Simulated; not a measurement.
Pb$_{2}$TiO$_{4}$:
```
CELL_PARAMETERS angstrom
      3.82743     0.00000     0.00000
      0.00000     3.82743     0.00000
      0.00000     0.00000    34.00000
ATOMIC_POSITIONS crystal
  Pb 0.50000 0.50000 0.44285
  O  0.00000 0.00000 0.44233
  Ti 0.00000 0.00000 0.50000
  O  0.50000 0.00000 0.50000
  O  0.00000 0.50000 0.50000
  Pb 0.50000 0.50000 0.55715
  O  0.00000 0.00000 0.55767
```
Free-standing layer in the xy plane with vacuum along z and no interaction between images.

Relaxed with r²SCAN+D4. 

Question: HSE06 on this cell (PAW) gives a gap of 2.53 eV. What does r²SCAN+D4 give?

Answer: 1.86 eV.

Cost on shared cores: the r²SCAN+D4 run (SCF on a 10×10×1 mesh, then bands and DOS) around 5 core-minutes (rough), the HSE06 run (SCF on 6×6×1, then a few points) about 15 core-minutes (a rough figure); the tasks are unlike.

Space group P4/mmm (perovskite (001) sheet A2BX4). The layer was typed in or built on a layer type; whether it exists free-standing was not checked. The cell was relaxed with r²SCAN+D4 under the symmetry of its start; whether a distortion lowers the energy is not shown. The run is not spin-polarised. Spin–orbit coupling is left out wherever it is not named.

Potentials: the later of the program's two PAW sets.

The program is a plane-wave DFT code.
